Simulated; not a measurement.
A starting guess for MoW:

```
CELL_PARAMETERS angstrom
      1.60292    -4.87399     0.00000
      1.60292     4.87399     0.00000
      0.00000     0.00000     4.02299
ATOMIC_POSITIONS crystal
  W  0.63900 0.36100 0.25000
  Mo 0.91800 0.08200 0.25000
  W  0.36100 0.63900 0.75000
  Mo 0.08200 0.91800 0.75000
```

**Question.** What pressure and largest force component does DFT-PBEsol with PAW potentials find here?

**Answer.** 14.1 GPa and 2.71 eV/Å.

**Question.** Cell and atoms are relaxed under the start's symmetry. What changes?

**Answer.** The volume grows by 0.5 % and the energy changes by -438 meV/atom; space group Cmcm. Structure at the end of this first relaxation, on a coarse k-mesh:
```
CELL_PARAMETERS angstrom
      1.28867    -5.28513     0.00000
      1.28867     5.28513     0.00000
      0.00000     0.00000     4.63900
ATOMIC_POSITIONS crystal
  W  0.67877 0.32123 0.25000
  Mo 0.93147 0.06853 0.25000
  W  0.32123 0.67877 0.75000
  Mo 0.06853 0.93147 0.75000
```

The start of the workflow was typed in or built on a structure type; neither database checked (COD, Materials Project) lists it. Whether it is the stable phase at ambient conditions was not checked. The cell was relaxed with PBEsol under the symmetry of its start; whether a distortion lowers the energy is not shown. The run is not spin-polarised. Its formation energy is positive at this level, so the cell may be metastable or incomplete. Scalar-relativistic: spin–orbit coupling is off unless named, which matters more the heavier the elements.

Potentials: the later of the program's two PAW sets.
